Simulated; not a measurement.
Hf2CO2:
```yaml
crystal:
  lattice:
    - [3.27420, 0.00000, 0.00000]
    - [-1.63710, 2.83554, 0.00000]
    - [0.00000, 0.00000, 36.00000]
  atoms:
    - { symbol: O, position: [0.33333, 0.66667, 0.43574] }
    - { symbol: Hf, position: [0.66667, 0.33333, 0.46169] }
    - { symbol: C, position: [0.00000, 0.00000, 0.50000] }
    - { symbol: Hf, position: [0.33333, 0.66667, 0.53831] }
    - { symbol: O, position: [0.66667, 0.33333, 0.56426] }
```
The layer is periodic in x and y and isolated along z.

Relaxed with PBE.

### Question
Tabulate the total density of states from DFT-PBE with PAW potentials.

### Answer
States/eV per cell of 5 atoms, means over 0.25 eV bins, energy of the bin centre from the valence-band maximum.

| E (eV) | total |
|---|---|
| -7.85 | 0.00 |
| -7.60 | 0.00 |
| -7.35 | 0.00 |
| -7.10 | 0.00 |
| -6.85 | 0.00 |
| -6.60 | 0.00 |
| -6.35 | 0.05 |
| -6.10 | 0.80 |
| -5.85 | 1.08 |
| -5.60 | 4.22 |
| -5.35 | 2.93 |
| -5.10 | 4.08 |
| -4.85 | 5.03 |
| -4.60 | 5.78 |
| -4.35 | 9.51 |
| -4.10 | 5.87 |
| -3.85 | 8.64 |
| -3.60 | 0.00 |
| -3.35 | 0.00 |
| -3.10 | 0.44 |
| -2.85 | 1.76 |
| -2.60 | 3.45 |
| -2.35 | 2.10 |
| -2.10 | 1.87 |
| -1.85 | 2.18 |
| -1.60 | 4.07 |
| -1.35 | 3.50 |
| -1.10 | 2.72 |
| -0.85 | 0.89 |
| -0.60 | 0.47 |
| -0.35 | 0.35 |
| -0.10 | 0.19 |
| 0.15 | 0.00 |
| 0.40 | 0.00 |
| 0.65 | 0.00 |
| 0.90 | 0.05 |
| 1.15 | 0.94 |
| 1.40 | 1.18 |
| 1.65 | 1.51 |
| 1.90 | 2.23 |
| 2.15 | 1.45 |
| 2.40 | 0.87 |
| 2.65 | 0.64 |
| 2.90 | 0.88 |
| 3.15 | 1.21 |
| 3.40 | 2.50 |
| 3.65 | 4.53 |
| 3.90 | 5.11 |
| 4.15 | 4.57 |
| 4.40 | 5.57 |
| 4.65 | 4.55 |
| 4.90 | 2.59 |
| 5.15 | 4.93 |

Space group P-3m1 (M2XT2 MXene (fcc sites)-type). The layer was typed in or built on a layer type; whether it exists free-standing was not checked. Symmetry was held in the PBE relaxation; its stability against distortions is not shown here. The run is not spin-polarised. Scalar-relativistic: spin–orbit coupling is off unless named, which matters more the heavier the elements.

Potentials: the later of the program's two PAW sets.
